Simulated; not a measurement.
A cold calorimeter or bolometer resolves small energies when its absorber holds little heat, and in an insulator that falls as (T/Θ)³.

The reference row is sapphire. A cube of 10 mm edge at 2 K; all rows have a gap at this level.

Levels of theory: Debye temperature: LDA, elastic tensor, Hill average; volume per atom, density: LDA, relaxed cell.

Runs started from generated or typed cells of the structure named: CdSiP2; sapphire. Whether these are the forms stable at ambient conditions was not checked: GeF4 (I-43m, cI10). No claim is made that these are known or stable phases: Ga3AlN4 (Pm, mP8). Spin–orbit coupling is left out unless named.

| crystal | Debye temperature (K) | V (Å³/atom) | density (g/cm³) |
|---|---|---|---|
| Ga3AlN4 (Pm, mP8) | 680 | 10.84 | 5.59 |
| GeF4 (I-43m, cI10) | 173 | 13.81 | 3.57 |
| CdSiP2 (chalcopyrite) | 392 | 20.40 | 4.12 |
| ZnGeP2 (chalcopyrite) | 438 | 19.18 | 4.33 |
| sapphire (α-Al2O3), reference | 1030 | 8.32 | 4.07 |

Definitions used: C per volume = 1944 J/(K·mol)(T/Θ)³/(0.6022 V) = 3228 (T/Θ)³/V; thermodynamic noise = √(k_B T² C_total); relative noise = noise/noise_ref.

From the table, find C, noise and relative noise for ZnGeP2.


C = 3228 × (2/438)³/19.18 = 1.602e-5 J/K per cm³; noise: 2 × √(1.3806×10⁻²³ × 1.602e-5 × 1.00)/1.602×10⁻¹⁹ = 185700 eV; relative noise: 185700/78170 = 2.4.

Which order results for relative noise (lowest first)?

The same steps for every row:

```tsv
crystal	C (J/K per cm³)	noise (eV)	noise (relative)
Ga3AlN4 (Pm, mP8)	7.576e-6	127700	1.63
GeF4 (I-43m, cI10)	3.612e-4	881600	11.3
CdSiP2 (chalcopyrite)	2.102e-5	212700	2.7
ZnGeP2 (chalcopyrite)	1.602e-5	185700	2.4
sapphire (α-Al2O3), reference	2.840e-6	78170	1.00
```

Ranking by relative noise, lowest first: sapphire (1.00 ± 0.092), Ga3AlN4 (Pm, mP8) (1.63 ± 0.15), ZnGeP2 (2.4 ± 0.22) ≈ CdSiP2 (2.7 ± 0.25), GeF4 (I-43m, cI10) (11.3 ± 1.0). The ± follows from allowances picked for this note (Debye temperature 6 %, volume per atom 4 %), carried to first order and added in quadrature, each row's own inputs moving alone; ≈ joins neighbours closer than their two ± added in quadrature. 0 of the 4 others clearly beat the reference on this figure.

Θ comes from averaged elastic constants. GeF4 is a molecular crystal, and LDA lacks the dispersion forces between its molecules, so its Θ and volume can be off by more than these allowances. Free carriers, two-level defects, nuclear spins and metal films add heat capacity that the Debye law lacks. Where several phases of a formula are at hand, those over 0.1 eV/atom above the lowest were not drawn (by r²SCAN where it compared them, else by the largest value; a layered or molecular lowest phase counts only with a dispersion term); other phases could lie lower still. The rows are a sample and no shortlist: familiar crystals first, some related and some not, whatever their agreement with measurement; tables with many equal figures were not kept. Limits of the draw: gap over 1 eV but for Si, Ge and GaAs, no magnets; for moduli and speeds, an anisotropy index under 2.5, no layered crystals; no unfamiliar magnets, and cubic perovskites only if shown or known to be stable. As a rule kept out of such tables: 4f compounds, open-shell compounds run without a Hubbard term, cells found unstable in the tests at hand, cells close to a higher symmetry, and runs set to a pressure or over 12 % in volume from the crystal's fullest run.
